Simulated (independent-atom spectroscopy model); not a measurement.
Calculated thin-foil intensities (RBEB ionisation, xraylib yields and rates) for an ideal detector. Only a fixed set of main lines is modelled (Kα, Kβ; from Sc Lℓ, Lη, Lα, Lβ1-4,6,15, Lγ1-3; from Gd Mα and Mβ, which are rough), and Siegbahn partners within 80 eV are merged at their weighted mean. Lines under 0.5 % are left out. Conditions: 60 keV beam, spectrum up to 10 keV.

Task: Which composition gives this spectrum?

```csv
energy (keV),relative intensity
2.905,3.7
3.112,1.1
3.286,100.0
3.487,38.9
3.559,10.0
3.608,0.74
3.714,11.0
3.922,4.4
4.160,1.9
5.177,3.4
5.817,0.98
5.843,83.4
6.438,5.4
6.457,36.3
6.571,7.8
6.617,0.79
6.844,14.0
7.484,6.3
7.784,3.2
```

In this model the signal per atom, relative to the largest, is 1.00 for the peak at 3.286, 0.834 for the peak at 5.843.

A. Eu₃In
B. EuIn₃
C. EuIn₂
D. EuIn

Result: D. Assignments: 2.905 In Lℓ, 3.112 In Lη, 3.286 In Lα1,2, 3.487 In Lβ1, 3.559 In Lβ3,4, 3.608 In Lβ6, 3.714 In Lβ2,15, 3.922 In Lγ1, 4.160 In Lγ2,3, 5.177 Eu Lℓ, 5.817 Eu Lη, 5.843 Eu Lα1,2, 6.438 Eu Lβ4, 6.457 Eu Lβ1, 6.571 Eu Lβ3, 6.617 Eu Lβ6, 6.844 Eu Lβ2,15, 7.484 Eu Lγ1, 7.784 Eu Lγ2,3. Intensity over signal per atom gives In 100.0/1.00 ≈ 100, Eu 83.4/0.834 ≈ 100, in the ratio 1 : 1.
